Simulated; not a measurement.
HgI₂:
```cif
data_Hg2I4
_chemical_formula_sum 'Hg2 I4'
_space_group_name_H-M_alt 'P42/nmc :1'
_space_group_IT_number 137
_space_group_name_Hall 'P 4n 2n -1n'
_cell_length_a 4.51276
_cell_length_b 4.51276
_cell_length_c 14.03198
_cell_angle_alpha 90.000
_cell_angle_beta 90.000
_cell_angle_gamma 90.000
loop_
_space_group_symop_operation_xyz
  'x, y, z'
  '-y+1/2, x+1/2, z+1/2'
  '-x, -y, z'
  'y+1/2, -x+1/2, z+1/2'
  'x+1/2, -y+1/2, -z+1/2'
  '-y, -x, -z'
  '-x+1/2, y+1/2, -z+1/2'
  'y, x, -z'
  '-x+1/2, -y+1/2, -z+1/2'
  'y, -x, -z'
  'x+1/2, y+1/2, -z+1/2'
  '-y, x, -z'
  '-x, y, z'
  'y+1/2, x+1/2, z+1/2'
  'x, -y, z'
  '-y+1/2, -x+1/2, z+1/2'
loop_
_atom_site_label
_atom_site_type_symbol
_atom_site_symmetry_multiplicity
_atom_site_Wyckoff_symbol
_atom_site_fract_x
_atom_site_fract_y
_atom_site_fract_z
_atom_site_occupancy
Hg1 Hg 2 b 0.00000 0.00000 0.50000 1
I1 I 4 d 0.50000 0.00000 0.12563 1
```

Relaxed at zero pressure with PBE (plane waves, PAW).

### Question
The volume is lowered by 3 % and shape and atoms relax at that volume. What pressure results, and how do the axes share the change?

### Answer
0.1 GPa; a -0.2 %, b -0.2 %, c -2.6 %; the energy rises by 0 meV/atom.

### Question
The gap sampled on the k-mesh is 1.36 eV before. And after?

### Answer
1.30 eV.

### Question
Give the new structure.

### Answer

Space group P4₂/nmc, origin choice 1 (No. 137); a = b = 4.5039 Å, c = 13.6646 Å, α = β = γ = 90.00°

```json
[
 {"atom": "Hg", "site": "2b", "symmetry": "-4m2", "x": "0.0000", "y": "0.0000", "z": "0.5000"},
 {"atom": "I", "site": "4d", "symmetry": "2mm.", "x": "0.5000", "y": "0.0000", "z": "0.1291"}
]
```

The phase is kept; no other phase was compared at this pressure.

Space group P4_2/nmc. The workflow started from an entry of the Crystallography Open Database (COD), which files this formula under 4 space groups. Its standing as an ambient phase is unchecked. Symmetry was held in the PBE relaxation; its stability against distortions is not shown here. The volume lies over 15 % above that of the usual cell of this phase: another minimum, or an error of the functional. A crystal of weakly bound layers computed without a dispersion correction: the cell and the soft elastic constants depend strongly on that. Spin–orbit coupling is left out wherever it is not named.

Potentials: the later of the program's two PAW sets.
